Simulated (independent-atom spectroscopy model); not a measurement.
Calculated: specular X-ray reflectivity by Parratt recursion with Névot-Croce roughness and Henke factors; no beam divergence or background; θ is the grazing angle of incidence, not 2θ. Photon energy 8047.8 eV (λ = 1.5406 Å).

Question: A film of Pt lies on InP (density 4.81 g/cm³, roughness 0.3 nm). What thickness, density and surface roughness give this curve?

| θ (°) | log₁₀ R |
| --- | --- |
| 0.1 | -0.02 |
| 0.15 | -0.02 |
| 0.2 | -0.03 |
| 0.25 | -0.04 |
| 0.3 | -0.05 |
| 0.35 | -0.07 |
| 0.4 | -0.09 |
| 0.45 | -0.11 |
| 0.5 | -0.16 |
| 0.55 | -0.27 |
| 0.6 | -0.70 |
| 0.65 | -0.85 |
| 0.7 | -1.15 |
| 0.75 | -1.72 |
| 0.8 | -1.36 |
| 0.85 | -1.55 |
| 0.9 | -2.33 |
| 0.95 | -2.03 |
| 1 | -1.81 |
| 1.05 | -2.11 |
| 1.1 | -3.00 |
| 1.15 | -2.47 |
| 1.2 | -2.21 |
| 1.25 | -2.45 |
| 1.3 | -3.33 |
| 1.35 | -3.02 |
| 1.4 | -2.60 |
| 1.45 | -2.69 |
| 1.5 | -3.32 |
| 1.55 | -3.82 |
| 1.6 | -3.03 |
| 1.65 | -2.94 |
| 1.7 | -3.30 |
| 1.75 | -4.61 |
| 1.8 | -3.61 |
| 1.85 | -3.25 |
| 1.9 | -3.37 |
| 1.95 | -4.07 |
| 2 | -4.58 |
| 2.05 | -3.68 |
| 2.1 | -3.56 |
| 2.15 | -3.89 |
| 2.2 | -5.33 |
| 2.25 | -4.33 |
| 2.3 | -3.87 |
| 2.35 | -3.93 |
| 2.4 | -4.50 |
| 2.45 | -5.81 |
| 2.5 | -4.36 |
| 2.55 | -4.14 |

Answer: The curve was made with thickness 18.6 nm, density 20.25 g/cm³ and roughness 0.42 nm. In a fit the fringe spacing fixes the thickness, the fringe contrast, and the critical angle where the film's is the higher one, the density, and the decay at high angle the roughness. Three successive clear minima on this grid, from 2° to 2.45°, give λ/(2Δsin θ) ≈ 20 nm without a refraction correction.
